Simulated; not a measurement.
## AlPt and its competing phases

Method: DFT PBE, scalar-relativistic, plane waves, PAW. All cells share a 420 eV cutoff and Γ-centred k meshes spaced at most about 0.3 Å⁻¹ (about 0.25 or finer for metals, 2π included). No spin polarisation.

Energies over the elements count from the elements' standard structures at the same level, with no fitted energy shifts.

All energies are static (0 K, no zero-point motion). These runs have no spin–orbit coupling, which can matter for Pt.

The competitors are the elements and 8 reference phases of this chemical system (from databases or known types: Al21Pt8, Al2Pt, Al3Pt, Al3Pt2, Al3Pt5, AlPt, AlPt2, AlPt3), relaxed at the same level; other known phases may be missing.

The candidate was reached from: AgPt type (P-6m2).

```cif
data_structure
_symmetry_space_group_name_H-M 'P-6m2'
_symmetry_Int_Tables_number 187
_cell_length_a 2.9806
_cell_length_b 2.9806
_cell_length_c 3.9693
_cell_angle_alpha 90.000
_cell_angle_beta 90.000
_cell_angle_gamma 120.000
_cell_volume 30.54
loop_
_atom_site_label
_atom_site_type_symbol
_atom_site_symmetry_multiplicity
_atom_site_Wyckoff_symbol
_atom_site_fract_x
_atom_site_fract_y
_atom_site_fract_z
_atom_site_occupancy
Al1 Al 1 b 0.00000 0.00000 0.50000 1
Pt1 Pt 1 e 0.66667 0.33333 0.00000 1
```

Q: Where does it stand against these competitors?

A: Not the lowest form: another structure of the same formula lies lower. Its formation energy is -0.796 eV/atom. The lowest competing phase at this composition is this:

```tsv
phase	space group	source	share of atoms	ΔE_f (eV/atom)
AlPt	P2_13 (No. 198)	Materials Project	1.0000	-1.033
```

The candidate lies 0.24 eV/atom above this phase. The candidate matches no cell in the subsets of the Crystallography Open Database and the Materials Project at hand. The margin is far too high for a likely synthesis.
